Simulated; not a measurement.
The computed numbers are results of PBEsol, scalar-relativistic (no spin polarisation) in a plane-wave PAW code at 600 eV, Γ-centred 10×10×10 mesh, 0.05 eV Gaussian smearing; PAW files: the program's generated set soft_2.

The calculation on XP, where X is one element, gave:

```
Space group                                           : Fm-3m (No. 225)
Conventional cell                                     : a = 6.223 Å, b = 6.223 Å, c = 6.223 Å, α = 90.00°, β = 90.00°, γ = 90.00°
Volume                                                : 30.13 Å³/atom
Band gap                                              : zero (semimetal)
Density of states at the Fermi level                  : about 0.008 states/(eV·atom) (so small a value isn't resolved on this mesh)
f electrons (orthogonalised atomic orbitals)          : X 0.44
Formation energy from the elements (0 K, uncorrected) : -1.46 eV/atom
Bulk modulus (Birch–Murnaghan)                        : 71 GPa
Pressure derivative B0′                               : 3.6
```

Sites: X on 4b, P on 4a.

Task: Which element is X?
A. Fr
B. Ac
C. Ra
D. Th

Result: B. X is Ac, so the compound is AcP.

The start was a prototype's sites filled with these elements, not a measured cell.

These numbers lack spin–orbit coupling.

Timing: 5 of the runs behind this (PBEsol single point; inputs of 2 atoms) took 1.7 to 5.5 s of wall time each (median 2 s), on 4 threads (processor not recorded). The program was a development build.
